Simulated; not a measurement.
TaAl (rock salt), relaxed with PBEsol (plane waves, PAW): a = b = c = 5.231 Å, α = β = γ = 90.00°.

| Property | Value |
|---|---|
| ΔH_f (eV/atom) | 0.54 |
| B₀ by P(V) fit (GPa) | 130 |

Task: The same phase is relaxed and computed with r²SCAN in the same code. What are the cell and these values now?

Result: a = 5.2553 Å, b = 5.2553 Å, c = 5.2553 Å, α = 90.00°, β = 90.00°, γ = 90.00°.

ΔH_f (eV/atom): 0.50
B₀ by P(V) fit (GPa): 128

Typed or built starts, not in the databases checked: TaAl, rock salt. Unstable at this level: TaAl, rock salt with PBEsol; TaAl, rock salt with r²SCAN. All cells were relaxed under the symmetry of their starts (and spin orders); stability against distortions was not tested throughout. Rows with no word on spin ran without spin polarisation. Spin–orbit coupling is left out wherever it is not named.

Potentials: the earlier of the program's two PAW sets. The files were generated under PBE; for other functionals the program regenerates the frozen cores, and for LDA and PBEsol the local potential too.

The program is a plane-wave DFT code.

Formation energies count from the lowest solids of the elements computed at the same level, not from gases.
